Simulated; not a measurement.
Given:

NbAs (NbAs type, space group I4_1md)

```
NbAs
1.0
   -1.72903     1.72903     5.88217
    1.72903    -1.72903     5.88217
    1.72903     1.72903    -5.88217
Nb As
2 2
Cartesian
  0.00000   0.00000  11.75389
  0.00000   1.72903   2.93063
  0.00000   0.00000   4.90442
  1.72903   0.00000   1.96334
```

In each cell atom 4 (As, nearest neighbour Nb at 2.624 Å; its periodic images, 3.5 Å or more away, move with it) moves by s·(0.000, 0.000, 1.000) (along Cartesian z), the rest being held.

All values below come from r2SCAN (plane waves to 500 eV, PAW, scalar-relativistic). k mesh 15×15×15 (Γ-centred), Fermi-Dirac smearing 0.05 eV. E stands for the smeared free energy. With partly filled bands, energies and forces of such displacements shift with the k mesh and the smearing. At this level the bands of NbAs touch or barely overlap. NbAs is run without spin polarisation. NbAs was relaxed with its symmetry unable to fall. Relaxed NbAs has the space group of a phase filed in the COD or a table of measured cells, and wasn't matched to it further. ΔE is measured from the undisplaced structure.

The scan covers s from -0.520 to 0.520 Å in 11 points.

Question: Is the energy the same for displacements of ±0.520 Å, and if not, which side lies higher?

Answer: Not even: the negative side lies higher at ±0.520 Å. With its periodic images moving along, the atom's site symmetry in this cell is mm2.

Question: What is the energy change at s = 0.520 Å?

Answer: 1450 meV/cell.

Question: What force acts on the atom along the line at s = -0.520 Å?

Answer: 9.38 eV/Å.

Question: What is the force constant k = d²E/ds² of this move at s = 0?

Answer: 13.8 eV/Å².

(For displaced atoms, the force is minus the slope of the energy, and its curvature is a force constant, which sets phonon frequencies.)
